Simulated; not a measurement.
# LiAgF4: which magnetic state is lowest?

Method: DFT r2SCAN, scalar-relativistic, plane waves, PAW.

```
CELL_PARAMETERS angstrom
4.63847 0.00000 0.00000
0.00000 3.47364 0.00000
-0.20284 0.00000 4.65665
ATOMIC_POSITIONS crystal
Li 0.50000 0.50000 0.50000
Ag 0.00000 0.00000 0.00000
F 0.67496 0.00000 0.70499
F 0.81325 0.50000 0.21330
F 0.18675 0.50000 0.78670
F 0.32504 0.00000 0.29501
```

* plane-wave cutoff: 500 eV
* Γ-centred k-mesh: 8×10×8
* occupation rule: Gaussian smearing, 0.1 eV
* list of starting moments (μB, in atom order): 0 2.5 0 0 0 0
* check for lower electronic states after the SCF: off

All runs keep this geometry, which isn't relaxed for the lowest state (largest force there 0.415 eV/Å, pressure -5.3 GPa) and needn't be a stable compound; relaxing each order can shift differences of a few meV. r2SCAN tends to overstate moments in metals, so a weak moment here may be absent in the real material. Site moments are spin moments in atom-centred spheres that scale with the neighbour distance. The states are those that the runs reached from these starts; a lower one can exist. No antiferromagnetic start is among these.

Question: Order the starts by the energy of the state that they reach, lowest first.
A. large parallel starting moments
B. no spin

Answer: A (0.00 meV/atom), B (11.5 meV/atom).

```
                          start ends energy above lowest (meV/atom) site moments (μB) gap on mesh (eV) P (GPa)
                        no spin non-magnetic                            11.5                        none over 0.05             metal     -5.6
large parallel starting moments ferromagnetic                            0.00  Ag +0.48, F +0.06 (×2), F +0.18 (×2) metal     -5.3
```

Cost: 2 runs of about 5.8 core-minutes in all, on Arm Neoverse V1 (shared hosts).